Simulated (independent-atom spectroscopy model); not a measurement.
# Angle-resolved photoemission from 1.5 nm WS₂ on GaAs

Calculated: angle-resolved photoelectron peak ratio of a uniform film on a substrate, with effective attenuation lengths from TPP-2M inelastic mean free paths (nominal band gaps) corrected for elastic scattering by the single-scattering albedo, Dirac-Hartree-Slater cross sections, magic-angle geometry in the dipole approximation. Angles are from the surface normal. Film WS₂ (7.45 g/cm³) on GaAs (5.32 g/cm³), photon energy 1486.7 eV, peaks W 4d5/2 (film) and Ga 2p3/2 (substrate).

Attenuation lengths: 1.79 nm for the film peak in the film, 0.730 nm for the substrate peak in the film and 0.826 nm in the substrate.

The ratio is R = R∞·[1 − exp(−d/(L_f cos θ))]/exp(−d/(L_s cos θ)), with L_f and L_s the first two lengths and R∞ = 0.8018 the ratio of the bulk signals, which holds the third.

```
emission angle (°)  film/substrate ratio
                 0                  3.54
                10                  3.69
                20                  4.20
                30                  5.32
                40                  7.78
                45                  10.2
                50                  14.2
                55                  22.1
```
